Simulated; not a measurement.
Settings compared: Cs2NaPdS6

Input:

```yaml
crystal:
  lattice:
    - [0.0, 4.75666, 4.75666]
    - [4.75666, 0.0, 4.75666]
    - [4.75666, 4.75666, 0.0]
  atoms:
    - { symbol: Cs, position: [0.25, 0.25, 0.25] }
    - { symbol: Cs, position: [0.75, 0.75, 0.75] }
    - { symbol: Pd, position: [0.0, 0.0, 0.0] }
    - { symbol: S, position: [0.7769, 0.2231, 0.2231] }
    - { symbol: S, position: [0.2231, 0.7769, 0.2231] }
    - { symbol: S, position: [0.2231, 0.7769, 0.7769] }
    - { symbol: S, position: [0.7769, 0.2231, 0.7769] }
    - { symbol: S, position: [0.2231, 0.2231, 0.7769] }
    - { symbol: S, position: [0.7769, 0.7769, 0.2231] }
    - { symbol: Na, position: [0.5, 0.5, 0.5] }
  symmetry: { tolerance: 0.0003 }
kpoints:
  mp_grid: { grid: [4, 4, 4], shift: [0, 0, 0] }
magnetization:
  spin_polarized: false
scf:
  occupations: { method: fermi_dirac }
hamiltonian:
  pseudopotentials: { kind: paw }
  xc: r2scan
basis:
  ecutwfc: 500
output:
  forces: true
  stress: true
  eigenvalues: true
```

Run with:

```bash
dft run input.yaml --threads 1 --pin off --max-ram 2560MiB --backend cpu --events-out ev --progress --plain --runs-dir out
```

Origin of the cell: a known structure type with other elements, at an estimated volume, so it need not be a known compound.

The smearing width isn't typed, so it takes its default of 0.1 eV.

Output of this run (shortened):

```
Pseudopotentials: kind: paw
Pseudopotential: Cs, paw, valence charge 9, recommended cutoff 500 eV (meta_gga), Cs.paw
Pseudopotential: Pd, paw, valence charge 18, recommended cutoff 500 eV (meta_gga), Pd.paw
Pseudopotential: S, paw, valence charge 6, recommended cutoff 500 eV (meta_gga), S.paw
Pseudopotential: Na, paw, valence charge 9, recommended cutoff 500 eV (meta_gga), Na.paw
Functional definition: r2SCAN
  exchange = r2scan_x(k0 = k0, k1 = k1, a1 = a1)
  correlation = r2scan_c
Crystal: 10 atoms, lattice volume = 215.247 Å³
Basis set: ecut = 500 eV, 5577 PW (Γ), exchange–correlation on 200×200×200 points (64 copies of the dense FFT grid, shifted against one another)
Bands: 51, of which v1, the nominal top of the filled ones, is band 41 counted from 1 (40 counted from 0)
[… 15 lines left out …]
Initial density: superposition of atomic densities (neutral atoms: chi_scale 0, normalization atom), corrected by the library's trained network
Functional: x = r2scan, c = r2scan; τ floored in thin density (d = 2e-4 eV/Å³)
SCF iter   1: F=—  HF=-25280.187893 eV  Δρ=7.24e-3  dr2=1.29e-1  dr2_τ=1.15e-1  defer=5
SCF iter   2: F=—  HF=-25280.275499 eV  Δρ=4.13e-3  dr2=2.74e-2  dr2_τ=1.70e-3  defer=18
SCF iter   3: F=—  HF=-25280.272860 eV  Δρ=1.29e-3  dr2=7.53e-3  dr2_τ=4.89e-4  defer=18
SCF iter   4: F=—  HF=-25280.272311 eV  Δρ=4.22e-4  dr2=7.77e-4  dr2_τ=2.57e-5  defer=18
SCF iter   5: F=—  HF=-25280.272278 eV  Δρ=1.71e-4  dr2=1.53e-4  dr2_τ=3.59e-6  defer=18
SCF iter   6: F=—  HF=-25280.272268 eV  Δρ=4.59e-5  dr2=7.01e-6  dr2_τ=2.20e-7  defer=18
SCF iter   7: F=—  HF=-25280.272196 eV  Δρ=1.31e-5  dr2=1.01e-6  dr2_τ=2.23e-8  defer=18
SCF iter   8: F=—  HF=-25280.272196 eV  Δρ=5.22e-6  dr2=1.90e-7  dr2_τ=3.69e-9  defer=18
SCF iter   9: F=-25280.272196 eV  HF=-25280.272196 eV  Δρ=2.16e-6  dr2=2.25e-8  dr2_τ=5.47e-10
SCF 1 converged in 9 iterations: F = -25280.272196 eV  dr2 = 2.25e-8
SCF converged after 9 iterations
Free energy (F): -25280.272196 eV
Harris-Foulkes:  -25280.272196 eV  (|F-HF|=9.24e-9)
Internal energy: -25279.903048 eV  (E = F + TS)
E sigma→0 (E₀):  -25280.087622 eV
Entropy (-TS):   -0.369148 eV (-36.915 meV/atom)
Fermi energy:    7.080139 eV
--- Per-component energies (eV) ---
  E_band       = -601.055538
  E_kinetic    = 1587.281090
  E_local      = -6333.128220  (includes V_loc(G=0)·N_el)
  E_nonlocal   = 562.371229
  E_hartree    = 2565.351500
  E_xc         = -1081.183015
  E_vxc        = -1142.626669  (∫ρ·V_xc dr)
  E_paw        = -17882.092970  (= ΣΔE_a)
  E_vpaw       = -467.931862  (= ΣTr[D̂ρ^β])
  E_aug_tail   = 0.000114  (compensation charges beyond the density's cutoff)
  E_vtau       = 62.277974  (kinetic-family band-sum trace: ∫τ·v_τ [+ j·A + Jᵃ·Aᵃ] dr)
  E_ewald      = -4697.465580
  E_core_change = -1.037196  (= ΣΔE_core)
  E_smearing   = -0.369148  (= −TS)
  Σ components = -25280.272196   (vs F -25280.272196, Δ=0.00e0)
--- Forces (eV/Å), atoms counted from 1 ---
  atom   1  Cs    -0.000000     0.000000     0.000000
[… 4 lines left out …]
  atom   6  S     -3.808847     0.000000     0.000000
  atom   7  S     -0.000000    -3.808847    -0.000000
  atom   8  S      0.000000    -0.000000     3.808847
  atom   9  S      0.000000    -0.000000    -3.808847
  atom  10  Na     0.000000     0.000000     0.000000
  max |Σ_I F_I| component: 8.89e-16 eV/Å
--- Stress (GPa, compression-positive) ---
       20.043412      -0.000000       0.000000
       -0.000000      20.043412      -0.000000
       -0.000000       0.000000      20.043412
  P = ⅓ Tr σ = 20.0434 GPa (200.434 kbar)
```

The same input was run again with these changes:

1. `magnetization` { spin_polarized: false } → { spin_polarized: true } (starts: random); typed moments: Cs1 -0.5, Cs2 -1, Pd3 -0.5, S4 1, S5 -4, S6 2, S7 -0.5, S8 2, S9 -0.5, Na10 -1
2. `hamiltonian.hubbard` default → { sites: [{ species: Pd, l: d, u_eff: 8.0 }], double_counting: amf }; `hamiltonian.xc` r2scan → pbesol; `scf.eigensolver.kind` default → davidson
3. `magnetization` { spin_polarized: false } → { spin_polarized: true } (starts: small); typed moments: Cs1 0.2, Cs2 0.2, Pd3 0.2, S4 0.2, S5 0.2, S6 0.2, S7 0.2, S8 0.2, S9 0.2, Na10 0.2
4. `hamiltonian.xc` r2scan → pbe; `kpoints.mp_grid.grid` [4, 4, 4] → [3, 3, 3]; `kpoints.mp_grid.shift` [0, 0, 0] → [0.5, 0.5, 0.5]

```tsv
run	end	SCF iterations	P (GPa)	max force component (eV/Å)	moment (μB)	ΔE(σ→0) (meV/atom)
base	converged	9	20.04	3.809	–	0
1	cut by time	24	–	–	–	–
2	converged	12	17.11	3.573	–	–
3	converged	38	20.65	3.866	4.22	-17.29
4	converged	9	20.34	3.788	–	–
```

Energies are compared only where functional, datasets, charge and starting cell are the same.

Not properties of the system: run 4 (too coarse or loose: `kpoints.mp_grid.grid` = [3, 3, 3]).

Caveats of the base run: no moments, though an odd count or open d shells may carry them.

Run 3: one start, so the magnetic state may not be the lowest.
Run 4: the k mesh is coarse if the cell is a metal; the k mesh keeps only part of the crystal's symmetry.

The base run took 19 s on 1 thread of Intel(R) Xeon(R) Platinum 8259CL CPU @ 2.50GHz (Skylake/Cascade Lake) (shared host), peak memory 1.1 GiB, from the program's own first density.
